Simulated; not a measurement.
With DFT-PBEsol with PAW potentials, YIn in the CsCl type structure (Pm-3m) relaxes to a = 3.707 Å. Its formation energy from the elements is -0.56 eV/atom, with no fitted shifts.

Electronic character: metallic (no gap). Gap from PBEsol with spin–orbit coupling: none (metallic).

The bulk modulus is 63.1 GPa. The relaxed-ion elastic constants in GPa are C11 = 72.1, C12 = 59.4, C44 = 50.0. The elastic constants imply a Debye temperature near 211 K. The highest mode at Γ lies at 134 cm⁻¹.

The workflow started from an entry of the Crystallography Open Database (COD). Its standing as an ambient phase is unchecked. The PBEsol relaxation kept the symmetry of its start; of distortions, only those at the zone centre were tested. No spin polarisation was allowed. As this level gives no gap, shear constants depend on the k-mesh and smearing (Fermi–Dirac, 0.1 eV here). As this level gives no gap, phonon frequencies hold no LO–TO term and depend on the k-mesh and smearing (Fermi–Dirac, 0.1 eV here). The references are the lowest solids computed at this level, not always the standard phases. Scalar-relativistic: spin–orbit coupling is off unless named, which matters more the heavier the elements.

Potentials: the later of the program's two PAW sets.
